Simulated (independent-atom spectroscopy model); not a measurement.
Model calculation of the specular X-ray reflectivity by Parratt recursion with Névot-Croce roughness and Henke factors; no beam divergence or background; θ is the grazing angle of incidence, not 2θ. Photon energy 8047.8 eV (λ = 1.5406 Å).

Task: A film of SrTiO₃ lies on MgO (density 3.58 g/cm³, roughness 0.5 nm). What thickness, density and surface roughness give this curve?

```csv
θ (°),log₁₀ R
0.09,-0.01
0.13,-0.02
0.17,-0.03
0.21,-0.04
0.25,-0.05
0.29,-0.12
0.33,-0.52
0.37,-1.25
0.41,-1.21
0.45,-1.62
0.49,-2.01
0.53,-1.90
0.57,-2.02
0.61,-2.42
0.65,-2.58
0.69,-2.45
0.73,-2.55
0.77,-2.89
0.81,-3.06
0.85,-2.92
0.89,-2.95
0.93,-3.22
0.97,-3.47
1.01,-3.35
1.05,-3.30
1.09,-3.48
1.13,-3.78
1.17,-3.77
1.21,-3.65
1.25,-3.73
1.29,-4.00
1.33,-4.15
1.37,-4.00
1.41,-3.98
1.45,-4.18
1.49,-4.44
1.53,-4.37
1.57,-4.27
1.61,-4.36
1.65,-4.63
```

Result: The curve was made with thickness 24.2 nm, density 4.98 g/cm³ and roughness 0.43 nm. In a fit the fringe spacing fixes the thickness, the fringe contrast, and the critical angle where the film's is the higher one, the density, and the decay at high angle the roughness. Three successive clear minima on this grid, from 1.13° to 1.49°, give λ/(2Δsin θ) ≈ 25 nm without a refraction correction.
